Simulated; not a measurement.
Consider the following.

MgO:
```cif
data_Mg2O2
_chemical_formula_sum 'Mg2 O2'
_space_group_name_H-M_alt 'P63/mmc'
_space_group_IT_number 194
_space_group_name_Hall '-P 6c 2c'
_cell_length_a 3.49433
_cell_length_b 3.49433
_cell_length_c 4.19509
_cell_angle_alpha 90.000
_cell_angle_beta 90.000
_cell_angle_gamma 120.000
loop_
_atom_site_label
_atom_site_type_symbol
_atom_site_symmetry_multiplicity
_atom_site_Wyckoff_symbol
_atom_site_fract_x
_atom_site_fract_y
_atom_site_fract_z
_atom_site_occupancy
Mg1 Mg 2 c 0.33333 0.66667 0.25000 1
O1 O 2 d 0.66667 0.33333 0.25000 1
```

This is the PBEsol-relaxed structure.

### Question
All from DFT-PBEsol with PAW potentials, unless another level is named. Predict the formation energy from the elements (no fitted shifts).

### Answer
-2.67 eV/atom.

### Question
And the hole effective mass?

### Answer
0.39, 2.0, 2.0 mₑ (principal values).

### Question
Give the band gap.

### Answer
3.28 eV (direct).

### Question
Predict the weight of the valence-edge state by species (Voronoi cells).

### Answer
O 94 %, Mg 6 %.

### Question
Predict the valence-band maximum.

### Answer
at Γ.

Space group P6_3/mmc. The workflow started from a Materials Project entry (that database holds measured and hypothetical structures alike); the Crystallography Open Database copy checked does not list it. It is not the phase usual at ambient conditions (space group No. 225). The PBEsol relaxation kept the symmetry of its start; phonons on a q-mesh show no instability. The references are the lowest solids computed at this level, not always the standard phases (solids in place of the gases).

Potentials: the earlier of the program's two PAW sets. The files were generated under PBE; for other functionals the program regenerates the frozen cores, and for LDA and PBEsol the local potential too.
